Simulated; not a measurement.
WC (rock salt, Fm-3m), a = b = c = 4.365 Å, α = β = γ = 90.00°; the cell used has 2 atoms.

Relaxed with plane-wave PAW r²SCAN. Indices refer to the conventional cell of Fm-3m, a = b = c = 4.3648 Å, α = β = γ = 90.00°.

Simulate the powder diffraction pattern (Cu Kα, λ = 1.54184 Å; lines above 1 %) up to 2θ = 90°.

Simulated powder pattern, Cu Kα, λ = 1.54184 Å (kinematic, ideal powder, no thermal factors, no anomalous dispersion; the 30 strongest lines at most, above 1 %, up to 2θ = 90°):

```json
[
 {"2θ (°)": "35.63", "d (Å)": "2.520", "I/Imax (%)": "100", "hkl": "(111)"},
 {"2θ (°)": "41.37", "d (Å)": "2.182", "I/Imax (%)": "63", "hkl": "(200)"},
 {"2θ (°)": "59.94", "d (Å)": "1.543", "I/Imax (%)": "42", "hkl": "(220)"},
 {"2θ (°)": "71.72", "d (Å)": "1.316", "I/Imax (%)": "43", "hkl": "(311)"},
 {"2θ (°)": "75.44", "d (Å)": "1.260", "I/Imax (%)": "15", "hkl": "(222)"},
 {"2θ (°)": "89.90", "d (Å)": "1.091", "I/Imax (%)": "7.4", "hkl": "(400)"}
]
```

The workflow started from a Materials Project entry (that database holds measured and hypothetical structures alike); the Crystallography Open Database copy checked does not list it. It is not the phase usual at ambient conditions (space group No. 187). Symmetry was held in the r²SCAN relaxation; of distortions, only those at the zone centre were tested. No spin polarisation was allowed. Its formation energy is positive at this level, so the cell may be metastable or incomplete. Spin–orbit coupling is left out wherever it is not named.

Potentials: the later of the program's two PAW sets.
